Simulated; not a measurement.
Consider the following.

C:
```
C
1.0
    0.00000     3.74479     3.74479
    3.74479     0.00000     3.74479
    3.74479     3.74479     0.00000
C
8
Direct
  0.57055   0.28836   0.57055
  0.96164   0.67945   0.67945
  0.57055   0.57055   0.28836
  0.67945   0.96164   0.67945
  0.57055   0.57055   0.57055
  0.67945   0.67945   0.67945
  0.28836   0.57055   0.57055
  0.67945   0.67945   0.96164
```

This is the PBEsol-relaxed structure.

Task: All from plane-wave PAW PBEsol, unless another level is named. Estimate the Poisson's ratio.

Result: 0.37.

Task: What about the elastic constants (relaxed ions, GPa)?

Result: C11 = 198, C12 = 146, C44 = 69.5.

Space group Fd-3m. The start of the workflow was typed in or built on a structure type. Its sites differ from those of the usual phase in this space group: another stacking or structure type. The PBEsol relaxation kept the symmetry of its start; its stability against distortions is not shown here.

Potentials: the earlier of the program's two PAW sets. The files were generated under PBE; for other functionals the program regenerates the frozen cores, and for LDA and PBEsol the local potential too.
